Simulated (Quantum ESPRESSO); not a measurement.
Field gradients of SiO₂ from a PBE PAW density (pw.x of a modified build of Quantum ESPRESSO, JTH datasets) with the all-electron reconstruction of Petrilli and co-workers. The input of pw.x:

```
&CONTROL
  calculation = 'scf'
  prefix = 'x'
  pseudo_dir = './pseudo'
  outdir = './out'
  tprnfor = .true.
/
&SYSTEM
  ibrav = 0
  nat = 9
  ntyp = 2
  ecutwfc = 45
  ecutrho = 180
  occupations = 'fixed'
  nbnd = 28
/
&ELECTRONS
  conv_thr = 1e-11
/
ATOMIC_SPECIES
Si 28.085 Si.GGA_PBE-JTH.UPF
O 15.999 O.GGA_PBE-JTH.UPF
CELL_PARAMETERS angstrom
    5.012999848804     0.000000000000     0.000000000000
   -2.506499924402     4.341385218232     0.000000000000
    0.000000000000     0.000000000000     5.470000000000
ATOMIC_POSITIONS crystal
Si     0.500000000000     0.500000000000     0.333333000000
Si     0.000000000000     0.500000000000     0.666666333333
Si     0.500000000000     0.000000000000    -0.000000333333
O      0.204467804400     0.795532195600     0.833333000000
O      0.408935608800     0.204467804400     0.166666333333
O      0.204467804400     0.408935608800     0.499999666667
O      0.795532195600     0.204467804400     0.833333000000
O      0.591064391200     0.795532195600     0.166666333333
O      0.795532195600     0.591064391200     0.499999666667
K_POINTS automatic
5 5 4 0 0 0
```
The cell was made here from an entry of the Crystallography Open Database (unchecked): atoms relaxed with PBE in the measured cell (PBE without dispersion, pw.x of Quantum ESPRESSO, symmetry kept).  Stability against distortions was not tested.

Vzz is the sum of three terms, each taken along its main axis: the smooth valence density, the ions (nucleus and frozen core) with the augmentation charges of all other spheres, and the all-electron minus smooth density in the atom's own sphere. The split hangs on the datasets.  Cores are frozen. Against all-electron runs on small test molecules, this scheme's |Vzz| missed by −6 % on Si, −2 to +6 % on O. Where η passes 0.9 the sign of Vzz means little.

```
site                        smooth valence density  ions and other spheres  own sphere  Vzz (a.u.)
--------------------------  ----------------------  ----------------------  ----------  ----------
O (atoms 4, 5, 6, 7, 8, 9)                  -0.440                   0.683           …           …
```

### Question
Complete the blanks.

### Answer

- O (atoms 4, 5, 6, 7, 8, 9), own sphere: 0.660
- O (atoms 4, 5, 6, 7, 8, 9), Vzz (a.u.): 0.903
